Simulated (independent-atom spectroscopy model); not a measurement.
# Photoelectron survey of Sc₂InNi₂

Material: Sc₂InNi₂, density 6.308 g/cm³ (from a DFT-relaxed cell). Simulated without chemical shifts from Dirac-Slater cross sections, dipole angular factors and TPP-2M paths; analyser transmission is flat. The TPP-2M gap parameter is set to 0, which shortens the paths if the solid is an insulator. Listed are full shells bound by more than 14 eV, with kinetic energy above 150 eV and area above 1 % of the strongest (a doublet is listed only if both partners pass the cuts on binding and kinetic energy, and then whole if its stronger partner passes 1 %); Auger lines and the 2s levels of N, O and F are left out, and shallow levels are bands in real solids.

Conditions: photon energy 1486.7 eV, 90° between source and analyser.

| binding energy (eV) | assignment | relative intensity |
| --- | --- | --- |
| 16.9 | In 4d5/2 | 8.6 |
| 17.7 | In 4d3/2 | 6.0 |
| 28.3 | Sc 3p | 8.3 |
| 51.1 | Sc 3s | 5.9 |
| 66.2 | Ni 3p3/2 | 18.9 |
| 68.0 | Ni 3p1/2 | 9.8 |
| 73.5 | In 4p | 16.4 |
| 110.8 | Ni 3s | 12.3 |
| 122.9 | In 4s | 5.1 |
| 398.7 | Sc 2p3/2 | 42.8 |
| 403.6 | Sc 2p1/2 | 22.0 |
| 443.9 | In 3d5/2 | 63.8 |
| 451.4 | In 3d3/2 | 43.9 |
| 498.0 | Sc 2s | 31.7 |
| 665.3 | In 3p3/2 | 39.4 |
| 703.2 | In 3p1/2 | 18.7 |
| 827.2 | In 3s | 13.0 |
| 852.7 | Ni 2p3/2 | 100.0 |
| 870.0 | Ni 2p1/2 | 50.6 |
| 1008.6 | Ni 2s | 33.3 |
